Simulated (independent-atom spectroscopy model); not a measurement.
# X-ray reflectivity of SiO₂ / InP / Si

Simulated: specular X-ray reflectivity by Parratt recursion with Névot-Croce roughness and Henke factors; no beam divergence or background; θ is the grazing angle of incidence, not 2θ. Photon energy 6930.3 eV; layers from the top.

```
layer  density (g/cm³)  thickness (nm)  roughness of its top (nm)
 SiO₂             1.98            5.74                       0.66
  InP             4.66            1.92                       0.64
   Si             2.33       substrate                       0.24
```

```tsv
θ (°)	log₁₀ R
0.1	-0.01
0.15	-0.02
0.2	-0.04
0.25	-0.10
0.3	-0.76
0.35	-1.15
0.4	-1.50
0.45	-1.85
0.5	-2.25
0.55	-2.73
0.6	-3.34
0.65	-3.66
0.7	-3.32
0.75	-3.06
0.8	-2.92
0.85	-2.86
0.9	-2.85
0.95	-2.88
1	-2.95
1.05	-3.05
1.1	-3.18
1.15	-3.35
1.2	-3.54
1.25	-3.77
1.3	-4.02
1.35	-4.23
1.4	-4.33
1.45	-4.31
1.5	-4.25
1.55	-4.20
1.6	-4.17
1.65	-4.19
1.7	-4.23
1.75	-4.31
1.8	-4.43
1.85	-4.57
1.9	-4.76
1.95	-4.97
2	-5.21
2.05	-5.43
```

The reflectivity stays below one half from 0.3° on. Away from its ends the grid shows 2 minima deeper than 0.02 in log₁₀ R, and log₁₀ R is -5.4 at 2.05°.
